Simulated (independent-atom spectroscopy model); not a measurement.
Calculated for a thin film: kinematic factor at the mean atomic weight, Rutherford cross section in the laboratory frame with L'Ecuyer screening, area = atoms × cross section. Energy loss, isotope splitting and nuclear resonances are left out, resolution is ideal, and atoms about as light as the ion give no peak. Conditions: 1.5 MeV ⁴He ions, scattering angle 150°.

Task: Which composition gives this spectrum?

| energy (keV) | relative intensity |
| --- | --- |
| 410 | 0.31 |
| 982 | 53.5 |
| 1259 | 57.1 |
| 1273 | 100.0 |

In this model the signal per atom, relative to the largest, is 0.0185 for the peak at 410, 0.178 for the peak at 982, 0.856 for the peak at 1259, 1.00 for the peak at 1273.

A. Rb₂Zr₅C₃Cl₁₇
B. Rb₂Zr₃CCl₁₈
C. Rb₄Zr₆CCl₁₈
D. Rb₂Zr₆CCl₁₈

Result: C. Assignments: 410 C, 982 Cl, 1259 Rb, 1273 Zr. Intensity over signal per atom gives C 0.31/0.0185 ≈ 17, Cl 53.5/0.178 ≈ 300, Rb 57.1/0.856 ≈ 67, Zr 100.0/1.00 ≈ 100, in the ratio 1 : 18 : 4 : 6.
